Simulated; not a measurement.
PbS (rock salt)

```cif
data_Pb4S4
_chemical_formula_sum 'Pb4 S4'
_space_group_name_H-M_alt 'Fm-3m'
_space_group_IT_number 225
_space_group_name_Hall '-F 4 2 3'
_cell_length_a 6.00917
_cell_length_b 6.00917
_cell_length_c 6.00917
_cell_angle_alpha 90.000
_cell_angle_beta 90.000
_cell_angle_gamma 90.000
loop_
_atom_site_label
_atom_site_type_symbol
_atom_site_symmetry_multiplicity
_atom_site_Wyckoff_symbol
_atom_site_fract_x
_atom_site_fract_y
_atom_site_fract_z
_atom_site_occupancy
Pb1 Pb 4 a 0.00000 0.00000 0.00000 1
S1 S 4 b 0.50000 0.50000 0.50000 1
```
(The calculation used a cell of 2 atoms; values per cell refer to that cell.)

This relaxed cell (volume V₀) is scaled evenly in all directions, its shape held. Symmetry pins the atoms to their sites.

These are PBE (plane waves to 420 eV, PAW, scalar-relativistic) values and carry that method's errors. k mesh 10×10×10 (Γ-centred), Fermi-Dirac smearing 0.05 eV. E stands for the smeared free energy. PbS was relaxed with its symmetry unable to fall. Spin-orbit coupling is left out, though Pb is heavy. The PAW data are the program's earlier set. The relaxation of PbS began in Pnma and ended in this group. ΔE is measured from the relaxed starting cell.

```csv
V (Å³/atom),ΔE (meV/atom)
24.412,53.7
24.954,33.1
25.497,17.9
26.039,7.7
26.582,1.8
27.124,0.0
27.667,1.7
28.209,6.7
28.751,14.5
29.294,25.0
29.836,37.7
```

**Question.** What is the fitted pressure derivative B₀′?

**Answer.** 4.3.

**Question.** What bulk modulus B₀ follows from a third-order Birch-Murnaghan fit?

**Answer.** 52.7 GPa. Check by three points about V = 27.124 Å³/atom, step 0.542: d²E/dV² ≈ (1.8 − 2·0.0 + 1.7) meV / 0.542² = 0.0119 eV/Å⁶, and V·d²E/dV² × 160.2 = 51.7 GPa.

(Under strain, the slope of the energy per volume gives the stress and its curvature an elastic modulus.)
